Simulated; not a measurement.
Input:

TiAl (CsCl type), conventional cell a = 3.1562 Å, b = 3.1562 Å, c = 3.1562 Å, α = 90.00°, β = 90.00°, γ = 90.00°. The calculation uses the primitive cell of 2 atoms, to which meshes and values per cell refer.

This relaxed cell (volume V₀) is scaled evenly in all directions, its shape held. Symmetry pins the atoms to their sites.

Calculation: PBEsol (plane waves to 420 eV, PAW, scalar-relativistic). k mesh 15×15×15 (Γ-centred), Fermi-Dirac smearing 0.05 eV. Energies are smeared free energies. Compression counts positive. This structure of TiAl comes from the Materials Project and wasn't matched to a measured cell, so whether it has been observed is unchecked; the measured ambient cells at hand have space group No. 123. TiAl is run without spin polarisation. TiAl was relaxed with its symmetry unable to fall. ΔE is measured from the relaxed starting cell.

The scan covers V/V₀ from 0.940 to 1.060 in 9 points.

What bulk modulus B₀ follows from a third-order Birch-Murnaghan fit?

118 GPa.

What is the fitted pressure derivative B₀′?

4.0.

(A scan under strain: stresses follow from slopes of the energy per volume, elastic moduli from its curvatures.)
